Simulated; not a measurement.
MgSe (rock salt, Fm-3m), plane-wave PAW PBEsol: ε∞ = 6.69, cell volume 40.46 Å³. Infrared-active transverse modes:

```tsv
ω_TO (cm⁻¹)	oscillator strength S_xx (e²/amu)
189.3	0.3187
```

Problem. Compute the static dielectric constant.

Solution. Each mode adds (4.921e7/V) S/ω²: 10.82. So ε0 = 17.5.

Problem. What LO frequency does the Lyddane–Sachs–Teller relation give?

Solution. ω_LO = ω_TO √(ε0/ε∞) = 306 cm⁻¹.

The PBEsol relaxation kept the symmetry of its start; phonons on a q-mesh show no instability. The volume moved by -30 % from the start of the relaxation. Scalar-relativistic: spin–orbit coupling is off unless named, which matters more the heavier the elements.

Potentials: the later of the program's two PAW sets.
